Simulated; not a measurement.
# BI$_{3}$ in the program, settings compared

input.yaml:

```yaml
crystal:
  lattice:
    - [7.003545, 0.0, 0.0]
    - [-3.501772, 6.065251, 0.0]
    - [0.0, 0.0, 7.37752]
  atoms:
    - { symbol: B, position: [0.3333, 0.6667, 0.25] }
    - { symbol: B, position: [0.6666, 0.3333, 0.75] }
    - { symbol: I, position: [0.0393, 0.357, 0.25] }
    - { symbol: I, position: [0.6823, 0.0393, 0.75] }
    - { symbol: I, position: [0.643, 0.6823, 0.25] }
    - { symbol: I, position: [0.9607, 0.643, 0.75] }
    - { symbol: I, position: [0.3177, 0.9607, 0.25] }
    - { symbol: I, position: [0.357, 0.3177, 0.75] }
  symmetry: { tolerance: 0.0003 }
kpoints:
  mp_grid: { grid: [3, 3, 3], shift: [0, 0, 0] }
magnetization:
  spin_polarized: false
scf:
  occupations: { method: cold, width: 0.0703 }
hamiltonian:
  pseudopotentials: { kind: paw }
  xc: pbe
basis:
  ecutwfc: 420
output:
  forces: true
  stress: true
  eigenvalues: true
```

The command:

```bash
dft run input.yaml --threads 1 --pin off --max-ram 2560MiB --backend cpu --events-out ev --progress --plain --runs-dir out
```

Origin of the cell: a database entry, scaled a little.

Output of this run (shortened):

```
Warning: the atoms were moved onto the symmetric positions of the space group found under crystal.symmetry.tolerance 3.0e-4 (fractional; no operation is sought that the atoms, as they stand i […]
Pseudopotentials: kind: paw
Pseudopotential: B, paw, valence charge 3, recommended cutoff 420 eV (normal), B.paw
Pseudopotential: I, paw, valence charge 17, recommended cutoff 420 eV (normal), I.paw
Functional definition: PBE
  exchange = pbe_x(kappa = kappa, mu = beta*pi^2/3)
  correlation = pbe_c(beta = beta)
Crystal: 8 atoms, lattice volume = 313.384 Å³
Basis set: ecut = 420 eV, 6079 PW (Γ), exchange–correlation on 96×96×100 points (8 copies of the dense FFT grid, shifted against one another)
Bands: 65, of which v1, the nominal top of the filled ones, is band 54 counted from 1 (53 counted from 0)
Symmetry: 12 space group operations
Space group: P63/m (ITA 176), of the structure as read, at distance tolerance 2.0e-3 Å
[… 5 lines left out …]
Initial density: superposition of atomic densities (neutral atoms: chi_scale 0, normalization atom), corrected by the library's trained network
Functional: x = pbe(κ = 0.804, μ = 0.219515), c = pbe(β = 0.066725)
SCF iter   1: F=—  HF=-45389.594314 eV  Δρ=1.15e-3  dr2=5.32e-3  defer=11
SCF iter   2: F=—  HF=-45389.595340 eV  S|Δr|=    0.00e0  Δρ=6.84e-4  dr2=2.59e-3  defer=17
SCF iter   3: F=—  HF=-45389.595280 eV  S|Δr|=    0.00e0  Δρ=3.57e-4  dr2=4.38e-4  defer=7
SCF iter   4: F=—  HF=-45389.595536 eV  S|Δr|=    0.00e0  Δρ=1.26e-4  dr2=1.33e-4  defer=7
SCF iter   5: F=—  HF=-45389.595516 eV  S|Δr|=    0.00e0  Δρ=4.13e-5  dr2=1.55e-5  defer=7
SCF iter   6: F=—  HF=-45389.595549 eV  S|Δr|=    0.00e0  Δρ=9.76e-6  dr2=3.48e-7  defer=7
SCF iter   7: F=-45389.595549 eV  HF=-45389.595550 eV  S|Δr|=    0.00e0  Δρ=3.60e-6  dr2=8.18e-8
SCF 1 converged in 7 iterations: F = -45389.595549 eV  dr2 = 8.18e-8
SCF converged after 7 iterations
Stability not checked: this state was not tested for a lower state beside it, because cold or Methfessel-Paxton smearing, or corrected tetrahedra, fill the levels in a way that the test cannot read (fill_not_monotonic; […]
Free energy (F): -45389.595549 eV
Harris-Foulkes:  -45389.595550 eV  (|F-HF|=3.39e-8)
Internal energy: -45389.595549 eV  (E = F + TS)
E sigma→0 (E₀):  -45389.595549 eV
Fermi energy:    4.630523 eV
--- Per-component energies (eV) ---
  E_band       = -2505.885972
  E_kinetic    = 1218.650577
  E_local      = -13236.401140  (includes V_loc(G=0)·N_el)
  E_nonlocal   = -519.580534
  E_hartree    = 6687.494297
  E_xc         = -826.126329
  E_vxc        = -838.905479  (∫ρ·V_xc dr)
  E_paw        = -29054.746037  (= ΣΔE_a)
  E_vpaw       = -2504.648912  (= ΣTr[D̂ρ^β])
  E_aug_tail   = -0.000069  (compensation charges beyond the density's cutoff)
  E_ewald      = -9658.886315
  E_smearing   = 0.000000  (= −TS)
  Σ components = -45389.595549   (vs F -45389.595549, Δ=0.00e0)
--- Forces (eV/Å), atoms counted from 1 ---
  atom   1  B      0.000000     0.000000     0.000000
  atom   2  B      0.000000    -0.000000    -0.000000
  atom   3  I     -0.044423    -0.120433    -0.000000
  atom   4  I      0.082087    -0.098688     0.000000
  atom   5  I      0.126510     0.021745     0.000000
  atom   6  I      0.044423     0.120433     0.000000
  atom   7  I     -0.082087     0.098688    -0.000000
  atom   8  I     -0.126510    -0.021745    -0.000000
  max |Σ_I F_I| component: 2.78e-17 eV/Å
--- Stress (GPa, compression-positive) ---
        1.324144      -0.000002       0.000000
        0.000002       1.324144       0.000000
        0.000000       0.000000       0.870183
  P = ⅓ Tr σ = 1.1728 GPa (11.728 kbar)
```

The same input was run again with these changes:

1. `hamiltonian.pseudopotentials` { kind: paw } → { kind: paw, source: jth }; `accuracy` default → high; `kpoints.mp_grid.shift` [0, 0, 0] → [0.5, 0.5, 0.5]
2. `scf.lower_state_search` default → "off"; `scf.occupations.method` cold → fermi_dirac; `scf.occupations.width` 0.0703 → 0.01; `basis.ecutrho_ratio` default → 4
3. `scf.lower_state_search` default → "off"; `scf.eigensolver.kind` default → davidson; `basis.precision` default → f64
4. `crystal.symmetry` { tolerance: 0.0003 } → { detect: false }

```json
{"run": "base", "end": "converged", "SCF iterations": "7", "P (GPa)": "1.17", "max force component (eV/Å)": "0.127", "gap on mesh (eV)": "2.54", "moment (μB)": "–", "ΔE(σ→0) (meV/atom)": "0"}
{"run": "1", "end": "converged", "SCF iterations": "10", "P (GPa)": "1.43", "max force component (eV/Å)": "0.253", "gap on mesh (eV)": "2.71", "moment (μB)": "–", "ΔE(σ→0) (meV/atom)": "–"}
{"run": "2", "end": "converged", "SCF iterations": "7", "P (GPa)": "1.17", "max force component (eV/Å)": "0.126", "gap on mesh (eV)": "2.54", "moment (μB)": "–", "ΔE(σ→0) (meV/atom)": "0.00"}
{"run": "3", "end": "converged", "SCF iterations": "6", "P (GPa)": "1.17", "max force component (eV/Å)": "0.127", "gap on mesh (eV)": "2.54", "moment (μB)": "–", "ΔE(σ→0) (meV/atom)": "0.00"}
{"run": "4", "end": "converged", "SCF iterations": "7", "P (GPa)": "1.17", "max force component (eV/Å)": "0.130", "gap on mesh (eV)": "2.54", "moment (μB)": "–", "ΔE(σ→0) (meV/atom)": "0.00"}
```

Energies are compared only where functional, datasets, charge and starting cell are the same.

Caveats of the base run: no spin-orbit coupling, though heavy elements are present.

Run 1: the cutoff lies below the datasets' advice; the k mesh keeps only part of the crystal's symmetry.

The base run took 3.5 s on 1 thread of Intel(R) Xeon(R) 6975P-C (Granite Rapids), with other jobs on the host, peak memory 0.54 GiB, from the program's own first density.
